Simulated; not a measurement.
BaIF in space group P4/nmm (No. 129; Ba on 2c, I on 2c, F on 2a), PBE (plane waves, PAW). The conduction-band minimum lies at Γ, with 1 equivalent valley. Second derivatives d²E/dk² of the lowest band at one valley (eV·Å²), along Cartesian directions:

```json
[
 {"direction": "[100]", "d²E/dk²": "18.78"},
 {"direction": "[010]", "d²E/dk²": "18.78"},
 {"direction": "[001]", "d²E/dk²": "6.606"},
 {"direction": "[110]", "d²E/dk²": "18.79"},
 {"direction": "[101]", "d²E/dk²": "12.70"},
 {"direction": "[011]", "d²E/dk²": "12.70"}
]
```

Q: Find the principal effective masses, the density-of-states mass and the conductivity mass.

A: Off-diagonal terms follow from H_xy = H[110] − (H_xx + H_yy)/2, and m*/mₑ = 7.620 eV·Å² over each eigenvalue: 0.41, 0.41, 1.2. One valley's DOS mass (m₁m₂m₃)^(1/3) = 0.57, conductivity mass 3/(Σ 1/mᵢ) = 0.52 mₑ.

Q: What effective density of states Nc follows at 300 K for parabolic valleys?

A: Nc = 2.509e19 × 1 × (0.57)^(3/2) ≈ 1.1e19 cm⁻³.

Its axis ratio c/a = 1.83 departs by over 6 % from that of the usual cell of this phase: another minimum, or an error of the functional. The cell was relaxed with PBE under the symmetry of its start; whether a distortion lowers the energy is not shown. Spin–orbit coupling is left out wherever it is not named.

Potentials: the later of the program's two PAW sets.

Edges and masses are those of Kohn–Sham bands, whose gap is no quasiparticle gap.
